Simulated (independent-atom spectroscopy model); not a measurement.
Simulated for a thin foil from relativistic binary-encounter-Bethe cross sections with tabulated yields, Coster-Kronig feeding and branching; no absorption or detector response. Only a fixed set of main lines is modelled (Kα, Kβ; from Sc Lℓ, Lη, Lα, Lβ1-4,6,15, Lγ1-3; from Gd Mα and Mβ, which are rough), and Siegbahn partners within 80 eV are merged at their weighted mean. Lines under 0.5 % are left out. Conditions: 60 keV beam, spectrum up to 40 keV.

Question: Every element of the compound shows at least one peak. Which elements are present, and in what ratio?

| energy (keV) | relative intensity |
| --- | --- |
| 0.743 | 4.1 |
| 0.760 | 1.1 |
| 0.851 | 55.7 |
| 0.868 | 15.3 |
| 0.940 | 2.9 |
| 1.037 | 3.0 |
| 1.068 | 1.1 |
| 1.188 | 60.3 |
| 1.219 | 25.4 |
| 1.291 | 3.3 |
| 1.582 | 100.0 |
| 1.633 | 27.7 |
| 6.753 | 1.9 |
| 7.472 | 44.8 |
| 7.650 | 42.3 |
| 8.265 | 6.1 |
| 8.607 | 3.4 |
| 8.709 | 17.7 |
| 8.847 | 4.4 |
| 9.048 | 7.3 |
| 9.876 | 35.6 |
| 10.144 | 3.2 |
| 10.490 | 1.9 |
| 10.980 | 5.1 |

In this model the signal per atom, relative to the largest, is 0.557 for the peak at 0.851, 0.603 for the peak at 1.188, 1.00 for the peak at 1.582.

Answer: LuNiGe. Assignments: 0.743 Ni Lℓ, 0.760 Ni Lη, 0.851 Ni Lα1,2, 0.868 Ni Lβ1, 0.940 Ni Lβ3,4, 1.037 Ge Lℓ, 1.068 Ge Lη, 1.188 Ge Lα1,2, 1.219 Ge Lβ1, 1.291 Ge Lβ3,4, 1.582 Lu Mα1,2, 1.633 Lu Mβ, 6.753 Lu Lℓ, 7.472 Ni Kα1,2, 7.650 Lu Lα1,2, 8.265 Ni Kβ1,3, 8.607 Lu Lβ4, 8.709 Lu Lβ1, 8.847 Lu Lβ3, 9.048 Lu Lβ2,15, 9.876 Ge Kα1,2, 10.144 Lu Lγ1, 10.490 Lu Lγ2,3, 10.980 Ge Kβ1,3. Intensity over signal per atom gives Ni 55.7/0.557 ≈ 100, Ge 60.3/0.603 ≈ 100, Lu 100.0/1.00 ≈ 100, in the ratio 1 : 1 : 1.
